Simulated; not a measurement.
## A decomposition energy, worked out: Ga3BSb2

All numbers below come from DFT PBE, scalar-relativistic, plane waves, PAW. All cells share a 420 eV cutoff and Γ-centred k meshes spaced about 0.3 Å⁻¹ or finer (0.25 for metals, 2π included). No spin polarisation.

Energies over the elements count from the elements' standard structures at the same level, with no fitted energy shifts.

Temperature and zero-point effects are left out. Spin–orbit coupling, which can matter for Sb, is left out.

A trial structure of Ga3BSb2 (reached from: Y2Ga3Ni type (P3m1); relaxed: space group P3m1 (No. 156), a = 3.752 Å, c = 10.774 Å) has a formation energy of 0.248 eV/atom. At its composition the lowest mixture among the elements and 3 reference phases computed alike (others may be missing) consists of these:

```tsv
phase	source	ΔE_f (eV/atom)
Ga (solid)	element	-0.001
B (solid)	element	0.000
GaSb (F-43m)	COD	-0.166
```

The lowest database cell of Ga (-0.001) lies slightly below the reference, hence the non-zero entry.

Problem. Write the balanced decomposition and find its energy per atom, per formula unit and per mole of formula units.

Solution. Balancing Ga, B and Sb gives Ga3BSb2 → Ga + B + 2 GaSb. The left side holds 6 atoms, and the products take 1/6 (Ga), 1/6 (B) and 4/6 (GaSb) of them. The mixture therefore lies at 1/6 × (-0.001) + 1/6 × (0.000) + 4/6 × (-0.166) = -0.111 eV/atom. The reaction energy is -0.111 − (0.248) = -0.359 eV/atom. Times 6 atoms that is -2.154 eV per Ga3BSb2, and times 96.485 it is -208 kJ per mole of Ga3BSb2. Decomposition is downhill, so the trial structure is unstable against this mixture.
